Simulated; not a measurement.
## Data sheet: SiS2 (DFT)

SiS$_{2}$:
```
CELL_PARAMETERS angstrom
     -2.87393     4.32516     2.75365
      2.87393    -4.32516     2.75365
      2.87393     4.32516    -2.75365
ATOMIC_POSITIONS crystal
  S  0.87252 0.79265 0.66517
  S  0.37252 0.70735 0.07987
  S  0.62748 0.29265 0.92013
  S  0.12748 0.20735 0.33483
  Si 0.75000 0.75000 0.00000
  Si 0.25000 0.25000 0.00000
```

Space group Ibam (No. 72); conventional cell a = 5.7479 Å, b = 8.6503 Å, c = 5.5073 Å, α = β = γ = 90.00°.

Method: the unnamed program at the LDA level (PAW). The cell and atoms are relaxed at this level. Other levels are named where they apply.

Cell and energy:

```json
{
  "volume_per_atom": "22.82 Å³",
  "density": "2.24 g/cm³",
  "Formation energy from the elements (no fitted shifts)": "-0.65 eV/atom"
}
```

Electronic structure:

```json
{
 "band_gap": "2.46 eV (indirect)",
 "valence_band_maximum": "off the standard path, at k = (0.312, -0.312, -0.323) in fractions of the reciprocal vectors",
 "conduction_band_minimum": "at X (k = 0.500, 0.500, 0.500 in fractions of the reciprocal vectors)",
 "smallest_direct_gap_on_the_standard_path": "2.58 eV",
 "electron_effective_mass": "0.48, 0.66, 3.7 mₑ (principal values)",
 "hole_effective_mass": "1.1, 1.4, 1.9 mₑ (principal values)"
}
```

Mechanics:

```json
{
 "Bulk modulus (Birch–Murnaghan fit)": "11.6 GPa",
 "Pressure derivative B′": "11.5"
}
```

Symmetry was held in the LDA relaxation. A crystal of weakly bound chains computed without a dispersion correction: the cell and the soft elastic constants depend strongly on that. The references are the lowest solids computed at this level, not always the standard phases.

Potentials: the later of the program's two PAW sets.
